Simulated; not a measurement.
# GaH3NF3 — 14N nuclear quadrupole resonance

Cell: a COD entry, its atoms then relaxed with PBE in this cell.

```cif
data_GaH3NF3
_symmetry_space_group_name_H-M 'Aem2'
_symmetry_Int_Tables_number 39
_cell_length_a 5.4460
_cell_length_b 5.4460
_cell_length_c 9.8660
_cell_angle_alpha 90.000
_cell_angle_beta 90.000
_cell_angle_gamma 90.000
loop_
_atom_site_label
_atom_site_type_symbol
_atom_site_symmetry_multiplicity
_atom_site_Wyckoff_symbol
_atom_site_fract_x
_atom_site_fract_y
_atom_site_fract_z
Ga Ga 4 c 0.2509 0.2500 0.3922
H3 H 8 d 0.2778 0.0978 0.6357
H7 H 4 c 0.0162 0.2500 0.6207
N N 4 c 0.1984 0.2500 0.5923
F11 F 4 c 0.2965 0.7500 0.7040
F13 F 4 b 0.5000 0.0000 0.4140
F15 F 4 a 0.0000 0.0000 0.3670
```

One atom of each set is listed; the run and its k-mesh use a cell of 16 atoms with edges of 5.45, 5.63, 5.63 Å.

The numbers come from a DFT calculation (r2SCAN, plane waves and PAW, scalar-relativistic, 500 eV cutoff, Γ-centred 4×5×5 k-points, Fermi–Dirac smearing 0.02 eV).

14N: I = 1, Q = 20.44 mb (year-2017 value). Static lattice, zero field.

Problem. Predict the zero-field 14N lines of each site.

Solution. For I = 1 the lines are ν± = (3/4)|C_Q|(1 ± η/3) and ν₀ = |C_Q|η/2.

```json
{"site": "N", "atoms": "2", "V_zz (10²¹ V/m²)": "-3.40", "C_Q (MHz)": "-1.68", "η": "0.04", "line frequencies (MHz)": "0.0304, 1.24, 1.28"}
```

The largest force is 0.4 eV/Å, so the atoms aren't at the calculated equilibrium and relaxing them would move these values. The database positions were far from equilibrium, so the relaxed structure may not be the compound's real one.

Cost: the run behind this (16 atoms in its input) took 28 s (wall time) on one thread of Intel Xeon 6975P-C (Granite Rapids). The command was `dft run input.yaml --threads 1 --pin off --max-ram 2560MiB --backend cpu --events-out ev --progress --plain --runs-dir out`. The host was shared, so the time is rough. The program was a development build.
